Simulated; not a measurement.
## Eu vacancy in EuPt2

Computed with a plane-wave PAW code (scalar-relativistic, PAW set soft_2): PBE, collinear spin, 420 eV cutoff, k-mesh 3×3×3.

The relaxed host crystal (no gap at this level of theory):

```cif
data_structure
_symmetry_space_group_name_H-M 'P 1'
_symmetry_Int_Tables_number 1
_cell_length_a 5.5100
_cell_length_b 5.5100
_cell_length_c 5.5100
_cell_angle_alpha 60.000
_cell_angle_beta 60.000
_cell_angle_gamma 60.000
_cell_volume 118.29
loop_
_atom_site_label
_atom_site_type_symbol
_atom_site_fract_x
_atom_site_fract_y
_atom_site_fract_z
_atom_site_occupancy
Eu1 Eu 0.75000 0.75000 0.75000 1
Eu2 Eu 0.50000 0.50000 0.50000 1
Pt1 Pt 0.12500 0.12500 0.12500 1
Pt2 Pt 0.62500 0.12500 0.12500 1
Pt3 Pt 0.12500 0.62500 0.12500 1
Pt4 Pt 0.12500 0.12500 0.62500 1
```

Supercell of 24 atoms, rows of the matrix [[-1,1,1],[-1,1,-1],[-1,-1,1]] times the cell vectors; Eu vacancy at (0.750, 0.750, 0.750) in fractions of the cell above. Atoms are relaxed at the host's cell. The cell loses 1 of its 8 Eu, so this is a heavily defective crystal.

Distances from the empty Eu site (Å), by shell of the perfect crystal:

```
shell  perfect crystal  relaxed, charge 0
12 Pt             3.23               3.29
 4 Eu             3.37               3.02
```

| charge | moment of the cell (μB) | gap of the cell on the mesh (eV) |
| --- | --- | --- |
| 0 | 47.35 | 0.00 |

At charge 0 the unpaired electrons sit on atoms with moments (μB): 7 Eu of 6.69.

Formation energy of the neutral defect: 2.42 eV, taking atoms from and to the elements' standard states (no corrections for gases), so it belongs to those chemical potentials alone.

Relaxed cell at charge 0:

```
EuPt2 V_Eu charge 0
1.0
     7.7923    0.0000    0.0000
     0.0000   -7.7923    0.0000
     0.0000    0.0000   -7.7923
Eu Pt
7 16
Direct
  0.2500 0.2500 0.7500
  0.2500 0.7500 0.2500
  0.7500 0.2500 0.2500
  0.5264 0.9736 0.9736
  0.9736 0.5264 0.9736
  0.9736 0.9736 0.5264
  0.5264 0.5264 0.5264
  0.1269 0.3731 0.3731
  0.6208 0.8792 0.3695
  0.6208 0.3695 0.8792
  0.1305 0.8792 0.8792
  0.1269 0.1269 0.1269
  0.6208 0.6208 0.1305
  0.6208 0.1305 0.6208
  0.1305 0.6208 0.6208
  0.3731 0.3731 0.1269
  0.8792 0.8792 0.1305
  0.8792 0.3695 0.6208
  0.3695 0.8792 0.6208
  0.3731 0.1269 0.3731
  0.8792 0.6208 0.3695
  0.8792 0.1305 0.8792
  0.3695 0.6208 0.8792
```

Caveats: 4f shell without a U, which puts 4f levels too near the Fermi level; open f or d shells may hold a state above the lowest; small supercell, so energies and levels can be off by tenths of an eV; the atoms kept the symmetry of the start, so a distorted state could lie lower.

Wall time of the runs, where recorded: PBE single point (24 atoms), 13 s; PBE cell relaxation (6 atoms), 14 s; PBE relaxation (23 atoms), 77 s. They ran on 8 threads of AMD EPYC 9R45 (Zen 5). Launch command: `dft run input.yaml --threads 8 --pin off --max-ram 14336MiB --backend cpu --events-out ev --progress --plain --runs-dir out`. The times give a sense of scale, and aren't a controlled comparison. The machines were shared, so the times are rough. The program was a development build.
